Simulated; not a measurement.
hypothetical SnO₂ (space group P4_2/nmc)

```
SnO2
1.0
    7.18541     0.00000     0.00000
    3.59271     3.59271     0.00000
    0.00000     0.00000     5.53234
Sn O
4 8
Direct
  0.00000   0.00000   0.00000
  0.50000   0.00000   0.00000
  0.00000   0.50000   0.50000
  0.50000   0.50000   0.50000
  0.75000   0.50000   0.17682
  0.25000   0.50000   0.17682
  0.75000   0.50000   0.67682
  0.25000   0.50000   0.67682
  0.25000   0.00000   0.32318
  0.75000   0.00000   0.32318
  0.25000   0.00000   0.82318
  0.75000   0.00000   0.82318
```

The atoms are displaced by Q × the pattern below (from a DFPT mode at M = (0.5, 0.5, 0.0), largest move 1; Q in Å), at fixed cell. It is one choice among 2 degenerate patterns. (q is in reciprocal vectors of the primitive cell; the cell shown is doubled to hold the pattern.)

| atom | x | y | z |
|---|---|---|---|
| Sn1 | 0.000 | 0.000 | 0.492 |
| Sn2 | 0.000 | 0.000 | -0.492 |
| Sn3 | 0.000 | 0.000 | -0.592 |
| Sn4 | 0.000 | 0.000 | 0.592 |
| O5 | 0.921 | 0.389 | 0.000 |
| O6 | -0.921 | -0.389 | 0.000 |
| O7 | 0.468 | 0.765 | 0.000 |
| O8 | -0.468 | -0.765 | 0.000 |
| O9 | -0.765 | -0.468 | 0.000 |
| O10 | 0.765 | 0.468 | 0.000 |
| O11 | -0.389 | -0.921 | 0.000 |
| O12 | 0.389 | 0.921 | 0.000 |

Computed with PBE (plane waves to 420 eV, PAW, scalar-relativistic). k mesh 9×9×6 (Γ-centred), Fermi-Dirac smearing 0.05 eV. SnO2 was placed on the given prototype; in this space group it isn't among the measured cells at hand, so it is a hypothetical phase, unless it forms under other conditions; the measured ambient cells at hand have space group No. 136. SnO2 was relaxed with its symmetry unable to fall.

At one point of the scan the forces (eV/Å) are:

| atom | Fx | Fy | Fz |
|---|---|---|---|
| Sn1 | 0.000 | 0.000 | -0.972 |
| Sn2 | 0.000 | 0.000 | 0.972 |
| Sn3 | 0.000 | 0.000 | 0.808 |
| Sn4 | 0.000 | 0.000 | -0.808 |
| O5 | 0.250 | -0.081 | -0.565 |
| O6 | -0.250 | 0.081 | -0.565 |
| O7 | -0.035 | 0.007 | -0.259 |
| O8 | 0.035 | -0.007 | -0.259 |
| O9 | -0.007 | 0.035 | 0.259 |
| O10 | 0.007 | -0.035 | 0.259 |
| O11 | 0.081 | -0.250 | 0.565 |
| O12 | -0.081 | 0.250 | 0.565 |

Which point is it?
(A) Q = -0.330 Å
(B) Q = -0.440 Å
(C) Q = 0.440 Å
(D) Q = -0.220 Å

A, Q = -0.330 Å

(A displaced cell: forces are minus the slopes of the energy, force constants its curvatures, and phonons follow from these.)
